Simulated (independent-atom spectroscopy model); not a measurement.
# X-ray reflectivity of Sc / BN / Si

Model calculation of the specular X-ray reflectivity by Parratt recursion with Névot-Croce roughness and Henke factors; no beam divergence or background; θ is the grazing angle of incidence, not 2θ. Photon energy 8047.8 eV; layers from the top.

```tsv
layer	density (g/cm³)	thickness (nm)	roughness of its top (nm)
Sc	2.94	6.88	0.81
BN	1.91	14.8	0.18
Si	2.33	substrate	0.2
```

| θ (°) | log₁₀ R |
| --- | --- |
| 0.1 | -0.03 |
| 0.15 | -0.05 |
| 0.2 | -0.11 |
| 0.25 | -0.74 |
| 0.3 | -1.00 |
| 0.35 | -1.50 |
| 0.4 | -1.72 |
| 0.45 | -1.84 |
| 0.5 | -2.19 |
| 0.55 | -2.78 |
| 0.6 | -3.08 |
| 0.65 | -3.19 |
| 0.7 | -3.77 |
| 0.75 | -4.13 |
| 0.8 | -3.53 |
| 0.85 | -3.48 |
| 0.9 | -3.73 |
| 0.95 | -3.84 |
| 1 | -3.70 |
| 1.05 | -3.75 |
| 1.1 | -4.07 |
| 1.15 | -4.67 |
| 1.2 | -4.87 |
| 1.25 | -4.88 |
| 1.3 | -5.38 |
| 1.35 | -5.49 |
| 1.4 | -5.02 |
| 1.45 | -5.05 |
| 1.5 | -5.41 |
| 1.55 | -5.26 |
| 1.6 | -4.94 |
| 1.65 | -4.91 |
| 1.7 | -5.17 |
| 1.75 | -5.75 |
| 1.8 | -6.09 |
| 1.85 | -5.76 |
| 1.9 | -5.65 |
| 1.95 | -5.67 |
| 2 | -5.80 |
| 2.05 | -6.16 |

The reflectivity stays below one half from 0.25° on. Away from its ends the grid shows 5 minima deeper than 0.02 in log₁₀ R, and log₁₀ R is -6.2 at 2.05°.
